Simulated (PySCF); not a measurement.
A molecule has these computed properties:

```
Property                                                                                             Result
-----------------------------------------------------------------------------------------------  ----------
dipole moment (PBE0/def2-TZVPD, PySCF; gas phase, geometry TPSSh-D3(BJ)/def2-TZVP)                   0.14 D
dipole moment (PBE/def2-TZVPD, PySCF; gas phase, geometry TPSSh-D3(BJ)/def2-TZVP)                    0.31 D
mean static polarisability (PBE0/def2-TZVPD, PySCF; gas phase, geometry TPSSh-D3(BJ)/def2-TZVP)  57.8 bohr³
mean static polarisability (r2SCAN/def2-TZVPD, PySCF; gas phase, geometry PBE-D3(BJ)/def2-TZVP)  56.6 bohr³
mean static polarisability (PBE0/def2-TZVPD, PySCF; gas phase, geometry PBE-D3(BJ)/def2-TZVP)    58.1 bohr³
mean static polarisability (PBE/def2-TZVPD, PySCF; gas phase, geometry TPSSh-D3(BJ)/def2-TZVP)   58.0 bohr³
dipole moment (PBE0/def2-TZVPD, PySCF; gas phase, geometry PBE-D3(BJ)/def2-TZVP)                     0.13 D
dipole moment (r2SCAN/def2-TZVPD, PySCF; gas phase, geometry PBE-D3(BJ)/def2-TZVP)                   0.20 D
```

**Question.** Identify it.
A. HOZn+ (SMILES [OH][Zn+])
B. FZn (SMILES [F][Zn], multiplicity 2)
C. CH3Zn (SMILES [CH3][Zn], multiplicity 2)
D. IZn (SMILES [Zn][I], multiplicity 2)

**Answer.** C, CH3Zn (SMILES [CH3][Zn], multiplicity 2). The others differ: IZn (SMILES [Zn][I], multiplicity 2) has dipole moment 2.17 D (PBE/def2-TZVPD, PySCF; gas phase, geometry B3LYP-D3(BJ)/def2-TZVP) and mean static polarisability 75.6 bohr³ (PBE/def2-TZVPD, PySCF; gas phase, geometry B3LYP-D3(BJ)/def2-TZVP); FZn (SMILES [F][Zn], multiplicity 2) has dipole moment 2.95 D (r2SCAN/def2-TZVPD, PySCF; gas phase, geometry PBE0-D3(BJ)/def2-TZVPD) and dipole moment 2.80 D (PBE/def2-TZVPD, PySCF; gas phase, geometry r2SCAN-D4/def2-TZVPD); HOZn+ (SMILES [OH][Zn+]) has mean static polarisability 23.2 bohr³ (PBE/def2-TZVPD, PySCF; gas phase, geometry B3LYP-D3(BJ)/def2-TZVP) and mean static polarisability 22.9 bohr³ (r2SCAN/def2-TZVPD, PySCF; gas phase, geometry B3LYP-D3(BJ)/def2-TZVP).
